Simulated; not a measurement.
# Bi2Te2PbS2, one structure, two calculations

Cell: a COD entry (perhaps calculated rather than measured), its atoms then relaxed with PBE in this cell.

Space group R-3m:H (No. 166); a = 4.2722, c = 80.7301 Å, γ = 120.00°.

| site | Wyckoff | site symmetry | x | y | z |
| --- | --- | --- | --- | --- | --- |
| Bi1 | 6c | 3m | 0.0000 | 0.0000 | 0.9363 |
| Bi3 | 6c | 3m | 0.0000 | 0.0000 | 0.1452 |
| Te5 | 6c | 3m | 0.0000 | 0.0000 | 0.5808 |
| Te7 | 6c | 3m | 0.0000 | 0.0000 | 0.7897 |
| Pb | 6c | 3m | 0.0000 | 0.0000 | 0.6456 |
| S11 | 6c | 3m | 0.0000 | 0.0000 | 0.2913 |
| S13 | 3a | -3m | 0.0000 | 0.0000 | 0.0000 |
| S14 | 3b | -3m | 0.0000 | 0.0000 | 0.5000 |

One atom of each set is listed; the run and its k-mesh use a cell of 14 atoms with edges of 27.02, 27.02, 27.02 Å.

First run. All values are calculated (DFT, PBE, plane waves and PAW, scalar-relativistic, 420 eV cutoff, Γ-centred 8×8×8 k-points, Fermi–Dirac smearing 0.02 eV), not measured.

| site | V_zz (10²¹ V/m²) | η |
| --- | --- | --- |
| Bi1 | -0.97 | 0.00 |
| Bi3 | -0.74 | 0.00 |
| Te5 | 0.71 | 0.00 |
| Te7 | 1.04 | 0.00 |
| Pb | 0.86 | 0.00 |
| S13 | -0.43 | 0.00 |
| S14 | 0.26 | 0.00 |

Second run. The same atoms and settings, except that the functional is PBEsol.

Question: Given the first result, estimate the second.

Answer: 

```
site   V_zz     η  change of V_zz
 Bi1  -0.90  0.00           +0.07
 Bi3  -0.66  0.00           +0.08
 Te5   0.95  0.00           +0.24
 Te7   1.30  0.00           +0.26
  Pb   0.81  0.00           -0.05
 S13  -0.41  0.00           +0.02
 S14   0.25  0.00           -0.01
```

The largest change of V_zz is on Te7, from 1.04 to 1.30. In per cent, |V_zz| changes by -11 to -7 on Bi, +24 to +33 on Te, -6 on Pb (all sites that start above 0.5). Sites with |V_zz| of 0.02 or less aren't listed.

Spin–orbit coupling is left out, which by the program's warning shifts gradients at and beside heavy atoms such as Bi and Pb by some per cent, and by up to a factor of two.
For the first run: With a gap of 0.3 eV on this mesh, small gradients can still move by 0.1 × 10²¹ V/m² or more as the k-mesh gets denser.
For the second run: With a gap of 0.2 eV on this mesh, small gradients can still move by 0.1 × 10²¹ V/m² or more as the k-mesh gets denser.

Timing: of two timed runs behind this (inputs of 14 atoms), the shorter needed 8.8 min of wall time and the longer 17 min, on one thread of Arm Neoverse N1. Launch command: `dft run input.yaml --threads 1 --pin off --max-ram 3072MiB --backend cpu --events-out ev --progress --plain --runs-dir out`. The hosts were shared, so the times are rough. The program was a development build.
